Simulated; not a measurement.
SnO$_{2}$:
Space group P4₂/mnm (No. 136); a = 4.7547 Å, b = 4.7547 Å, c = 3.1881 Å, α = 90.00°, β = 90.00°, γ = 90.00°

```json
[
 {"atom": "Sn", "site": "2a", "symmetry": "m.mm", "x": "0.0000", "y": "0.0000", "z": "0.0000"},
 {"atom": "O", "site": "4f", "symmetry": "m.2m", "x": "0.3061", "y": "0.3061", "z": "0.0000"}
]
```

Relaxed at zero pressure with DFT-HSE06 with PAW potentials.

Q: The volume is raised by 6 % and shape and atoms relax at that volume. What pressure results, and how do the axes share the change?

A: -10.2 GPa; a 2.5 %, b 2.5 %, c 0.9 %; the energy rises by 24 meV/atom.

Q: The gap sampled on the k-mesh is 2.93 eV before. And after?

A: 2.33 eV.

Q: Give the new structure.

A: 
Space group P4₂/mnm (No. 136); a = 4.875 Å, b = 4.875 Å, c = 3.215 Å, α = 90.00°, β = 90.00°, γ = 90.00°

| atom | site | symmetry | x | y | z |
|---|---|---|---|---|---|
| Sn | 2a | m.mm | 0.0000 | 0.0000 | 0.0000 |
| O | 4f | m.2m | 0.3079 | 0.3079 | 0.0000 |

The phase is kept; no other phase was compared at this pressure.

Space group P4_2/mnm (rutile). Symmetry was held in the HSE06 relaxation. Spin–orbit coupling is left out wherever it is not named.

Potentials: the earlier of the program's two PAW sets. The files were generated under PBE; for other functionals the program regenerates the frozen cores, and for LDA and PBEsol the local potential too.
